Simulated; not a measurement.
The relaxed structure here is a generated cell of InP: the first start was made by placing the elements on the sites of a structure type, and the end was not matched to a known phase here, so it may be hypothetical. Known forms of InP include space group No. 216.

One stationary structure of InP. Calculation: PBEsol (plane waves to 420 eV, PAW, scalar-relativistic).

```cif
data_In2P2
_chemical_formula_sum 'In2 P2'
_space_group_name_H-M_alt 'P 1'
_space_group_IT_number 1
_cell_length_a 3.81464
_cell_length_b 3.81464
_cell_length_c 6.55879
_cell_angle_alpha 90.000
_cell_angle_beta 90.000
_cell_angle_gamma 120.000
loop_
_space_group_symop_operation_xyz
  'x, y, z'
loop_
_atom_site_label
_atom_site_type_symbol
_atom_site_fract_x
_atom_site_fract_y
_atom_site_fract_z
_atom_site_occupancy
In1 In 0.00000 0.00000 0.00000 1
In2 In 0.00000 0.00000 0.50000 1
P1 P 0.33333 0.66667 0.25000 1
P2 P 0.66667 0.33333 0.75000 1
```

Problem. Determine the symmetry and give the standard cell with its independent sites.

Solution. Space group P6₃/mmc (No. 194); a = 3.8146 Å, b = 3.8146 Å, c = 6.5588 Å, α = 90.00°, β = 90.00°, γ = 120.00°

```json
[
 {"atom": "In", "site": "2a", "symmetry": "-3m.", "x": "0.0000", "y": "0.0000", "z": "0.0000"},
 {"atom": "P", "site": "2c", "symmetry": "-6m2", "x": "0.3333", "y": "0.6667", "z": "0.2500"}
]
```

This is the NiAs type.

Problem. Give the shortest distances between elements (the closest pairs, up to four, under 3.6 Å).

Solution. In–P 2.75 Å; In–In 3.28 Å.

| Quantity | Result |
|---|---|
| Volume per atom | 20.66 Å³ |
| Density | 5.86 g/cm³ |
| Band gap | no gap (metallic) |
| Density of states at the Fermi level | about 0.38 states/eV/atom (0.05 eV Fermi–Dirac broadening, 14×14×7 k-mesh) |

No spin polarisation in the result.

The run could not lose the symmetry of its start; a randomly shaken copy of 8 atoms returns to this structure.

All atoms sit on sites fixed by symmetry, so only the cell could relax.
